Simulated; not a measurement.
# LiBeSb: computed property card

LiBeSb:
```
LiBeSb
1.0
    4.16137     0.00000     0.00000
   -2.08069     3.60385     0.00000
    0.00000     0.00000     6.77125
Li Be Sb
2 2 2
Direct
  0.00000   0.00000   0.65457
  0.00000   0.00000   0.15457
  0.66667   0.33333   0.50600
  0.33333   0.66667   0.00600
  0.66667   0.33333   0.88944
  0.33333   0.66667   0.38944
```

Space group P6_3mc (No. 186); conventional cell a = b = 4.161 Å, c = 6.771 Å, α = β = 90.00°, γ = 120.00°.

Method: DFT-r²SCAN with PAW potentials. Structure relaxed to zero pressure with the same functional. Other levels are named where they apply.

**Cell and energy**

```
Item                                                           Value
-----------------------------------------------------  -------------
Volume per atom                                             16.92 Å³
Density                                                   4.50 g/cm³
Formation energy from the elements (no fitted shifts)  -0.33 eV/atom
```

**Electronic structure**

```
Quantity                                                                    Value
----------------------------------------  ---------------------------------------
Band gap                                                       1.13 eV (indirect)
Valence-band maximum                                                         at Γ
Conduction-band minimum                               at M (3 equivalent valleys)
Smallest direct gap on the standard path                                  1.51 eV
Electron effective mass                      0.14, 1.4, 1.5 mₑ (principal values)
Hole effective mass                       0.081, 0.92, 0.92 mₑ (principal values)
HSE06 gap on the r²SCAN cell                                              1.34 eV
Gap with spin–orbit coupling                                              0.94 eV
```

**Mechanics**

```
Item                                                                                                           Result
-----------------------------------------------------------  --------------------------------------------------------
Bulk modulus (Birch–Murnaghan fit)                                                                           580 kbar
Pressure derivative B′                                                                                            4.0
Elastic constants (relaxed ions, GPa)                        C11 = 133, C12 = 30.6, C13 = 17.6, C33 = 127, C44 = 47.0
Mechanical stability                                                           stable (all eigenvalues of C positive)
Hill bulk and shear moduli                                                                          58.2 and 50.7 GPa
Young's modulus                                                                                               118 GPa
Poisson's ratio                                                                                                  0.16
Debye temperature from the elastic constants                                                                    428 K
Piezoelectric stress constants (proper, relaxed ions, C/m²)                             e31 = e32 = 0.31, e33 = -0.77
```

**Phonons**

```
Item                                                                Result
--------------------------------------------------  ----------------------
Highest zone-centre frequency (without LO–TO term)                457 cm⁻¹
Zone-centre stability                               no imaginary mode at Γ
```

**Charges**

```
Item                                   Result
-------------  ------------------------------
Bader charges  Li +0.88, Be +1.34, Sb -2.22 e
```

The workflow started from a Materials Project entry (that database holds measured and hypothetical structures alike); the Crystallography Open Database files this formula in space group No. 186, but the cells were not matched. Its standing as an ambient phase is unchecked. The r²SCAN relaxation kept the symmetry of its start. Signs of piezoelectric constants follow the polarity of the cell as given. The references are the lowest solids computed at this level, not always the standard phases. Spin–orbit coupling is left out wherever it is not named.

Potentials: the later of the program's two PAW sets.
